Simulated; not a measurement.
Ba (fcc, Cu type)

```yaml
crystal:
  lattice:
    - [0.00000, 3.07769, 3.07769]
    - [3.07769, 0.00000, 3.07769]
    - [3.07769, 3.07769, 0.00000]
  atoms:
    - { symbol: Ba, position: [0.00000, 0.00000, 0.00000] }
```

E(V) scan at fixed shape, V₀ the volume above. Symmetry pins the atoms to their sites.

The numbers are results of PBEsol (plane waves to 420 eV, PAW, scalar-relativistic), not measurements. k mesh 13×13×13 (Γ-centred), Fermi-Dirac smearing 0.05 eV. E stands for the smeared free energy. Ba was relaxed with its symmetry unable to fall. This structure of Ba comes from the Materials Project and wasn't matched to a measured cell, so whether it has been observed is unchecked; the measured ambient cells at hand have space group No. 229. The zero of ΔE is the relaxed starting cell. The last digit holds for this mesh only.

| V (Å³/atom) | ΔE (meV/atom) |
|---|---|
| 54.806 | 5.8 |
| 55.681 | 3.2 |
| 56.556 | 1.4 |
| 57.430 | 0.3 |
| 58.305 | 0.0 |
| 59.179 | 0.3 |
| 60.054 | 1.3 |
| 60.928 | 2.8 |
| 61.803 | 4.9 |

### Question
What bulk modulus B₀ follows from a third-order Birch-Murnaghan fit?

### Answer
8.2 GPa.

### Question
What is the fitted pressure derivative B₀′?

### Answer
3.2.

(A scan under strain: stresses follow from slopes of the energy per volume, elastic moduli from its curvatures.)
